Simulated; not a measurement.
According to LDA in a plane-wave PAW code, ZnSe in the rock salt structure (Fm-3m) relaxes to a = 5.213 Å. Zn has 6 nearest neighbours from 2.61 Å (octahedral); Se has 6 nearest neighbours from 2.61 Å (octahedral). Against the elements it lies at -406 meV/atom, with no fitted shifts.

Electronic character: metallic (no gap).

An equation-of-state fit gives a bulk modulus of 89.5 GPa. The relaxed-ion elastic constants in GPa are C11 = 151, C12 = 58.9, C44 = 40.6. The elastic constants imply a Debye temperature near 320 K. The highest mode at Γ lies at 93 cm^-1.

This is a known high-pressure phase of the composition, computed here at zero pressure and temperature. The LDA relaxation kept the symmetry of its start; of distortions, only those at the zone centre were tested. As this level gives no gap, shear constants depend on the k-mesh and smearing (Fermi–Dirac, 0.1 eV here). As this level gives no gap, phonon frequencies hold no LO–TO term and depend on the k-mesh and smearing (Fermi–Dirac, 0.1 eV here). The references are the lowest solids computed at this level, not always the standard phases. Spin–orbit coupling is left out wherever it is not named.

Potentials: the later of the program's two PAW sets.
